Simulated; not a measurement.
An input and the part of its output that reports the observables at the nuclei.

The cell is a structure deposited in the COD, relaxed with PBE at fixed cell and then changed (z compressed by 2 %, ions relaxed).

```yaml
crystal:
  lattice:
    - [3.14, 0.0, 0.0]
    - [-1.57, 2.7193197679, 0.0]
    - [0.0, 0.0, 12.2794]
  atoms:
    - { symbol: Mo, position: [0.3333333333, 0.6666666667, 0.25], spin: 2.0 }
    - { symbol: Mo, position: [0.6666666667, 0.3333333333, 0.75], spin: 2.0 }
    - { symbol: S, position: [0.3333333333, 0.6666666667, 0.6244606484] }
    - { symbol: S, position: [0.6666666667, 0.3333333333, 0.1244606484] }
    - { symbol: S, position: [0.3333333333, 0.6666666667, 0.8755393516] }
    - { symbol: S, position: [0.6666666667, 0.3333333333, 0.3755393516] }
magnetization:
  spin_polarized: true
kpoints:
  mp_grid: { grid: [16, 16, 4] }
scf:
  occupations: { method: fermi_dirac, width: 0.02 }
hamiltonian:
  xc: pbe
  pseudopotentials: { kind: paw }
output:
  forces: true
  stress: true
  populations: true
  efg:
    quadrupole_moments_barn: { Mo: -0.022, S: -0.0694 }
    contact_densities: true
  write_density: true
  write_potential: true
  elf: true
  volumetric_format: npy
relax:
  f_tol: 0.02
  max_steps: 60
```

```sh
dft run input.yaml --threads 1 --pin off --max-ram 3072MiB --backend cpu --events-out ev --progress --plain --runs-dir out
```

The run relaxes the ions first, and the block belongs to the relaxed positions.

Of the output, the block on the nuclei alone is shown; the set-up, the SCF iterations, energies, forces and stress are cut. One atom of each set with nearly equal values is shown.

```
--- PAW observables at the nuclei: V_zz in 10²¹ V/m², potentials from the cell's mean, atoms counted from 1 ---
  atom   1  Mo V_zz =    -7.253019   η = 0.0000   by run symmetry: allowed   C_q = +3.8583 MHz
            electrostatic potential = -6351.553148 V   contact ρ = 595255.152483 e/Å³   contact ρ_s (e/Å³): all electrons -0.000002, valence -0.000001
  atom   3  S  V_zz =    -5.117796   η = 0.0000   by run symmetry: allowed   C_q = +8.5881 MHz
            electrostatic potential = -1637.060520 V   contact ρ = 19771.441329 e/Å³   contact ρ_s (e/Å³): all electrons -0.000000, valence -0.000000
```

The relaxation (4 steps) took 36 s of wall time (36 s of CPU time) and 0.89 GiB at its peak, on 1 thread of AMD EPYC 9R45 (Zen 5) (x86_64; 16 cores open to the job, memory cap 3.0 GiB, no GPU), a shared host with a load of 0.2 a core.

Without spin–orbit coupling (the program notes it for Mo) the gradients can shift by some per cent, and by up to a factor of two, as the program warns. The start moments die out, and the run ends without spin.
